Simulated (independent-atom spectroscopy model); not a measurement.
**Angle-resolved photoemission from 0.99 nm GaAs on SrTiO₃**

Calculated: angle-resolved photoelectron peak ratio of a uniform film on a substrate, with effective attenuation lengths from TPP-2M inelastic mean free paths (nominal band gaps) corrected for elastic scattering by the single-scattering albedo, Dirac-Hartree-Slater cross sections, magic-angle geometry in the dipole approximation. Angles are from the surface normal. Film GaAs (5.14 g/cm³) on SrTiO₃ (5.12 g/cm³), photon energy 1486.7 eV, peaks Ga 2p3/2 (film) and O 1s (substrate).

Attenuation lengths: 0.840 nm for the film peak in the film, 1.77 nm for the substrate peak in the film and 1.58 nm in the substrate.

The ratio is R = R∞·[1 − exp(−d/(L_f cos θ))]/exp(−d/(L_s cos θ)), with L_f and L_s the first two lengths and R∞ = 1.645 the ratio of the bulk signals, which holds the third.

```csv
emission angle (°),film/substrate ratio
0,1.99
10,2.03
20,2.13
30,2.34
40,2.68
45,2.95
50,3.30
55,3.81
```
